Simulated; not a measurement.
## Structure relaxation, VPt₂

The start is a generated trial cell of VPt2 in the AFLOW prototype A2B_tI6_139_d_a (L\'2). The cell and all atomic positions are relaxed at zero pressure with PBEsol (plane waves to 420 eV, PAW, scalar-relativistic). The first steps use a coarse 11×11×11 k-mesh.

Initial structure:
```
VPt2
1.0
   -2.06706     2.06706     2.53593
    2.06706    -2.06706     2.53593
    2.06706     2.06706    -2.53593
Pt V
2 1
Direct
  0.75000   0.25000   0.50000
  0.25000   0.75000   0.50000
  0.00000   0.00000   0.00000
```
Spin-polarised start, with parallel moments on V.

- Initial pressure = +38.2 GPa (positive: the cell is compressed)
- Outcome = The space group stays I4/mmm (No. 139) (the run could not lower it); the end is AFLOW prototype A2B_tI6_139_d_a (L\'2), with 3 atoms in the primitive cell
- Energy released = 0.24 eV/atom
- Shortest distances (start → end) = The closest pairs of elements (up to four, under 3.6 Å), start → end: Pt–V 2.42 → 2.52 Å; Pt–Pt 2.54 → 2.75 Å
- Band gap at the end = zero (metallic)
- Optimiser moves = 6

Relaxed structure:

Space group I4/mmm (No. 139); a = b = 4.217 Å, c = 5.505 Å, α = β = γ = 90.00°

| atom | site | symmetry | x | y | z |
|---|---|---|---|---|---|
| Pt | 4d | -4m2 | 0.0000 | 0.5000 | 0.2500 |
| V | 2a | 4/mmm | 0.0000 | 0.0000 | 0.0000 |
(The calculation used a cell of 3 atoms; values per cell refer to that cell.)

Final values are on a 16×16×16 k-mesh of the relaxed cell. No spin polarisation in the result: the starting moments vanished.

The run could not lose the symmetry of its start: the end is stationary, and may be a saddle point rather than a minimum.

All atoms sit on sites fixed by symmetry, so only the cell could relax.

The relaxed structure here is a generated cell of VPt2: the first start was made by placing the elements on the sites of a structure type, and the end was not matched to a known phase here, so it may be hypothetical.
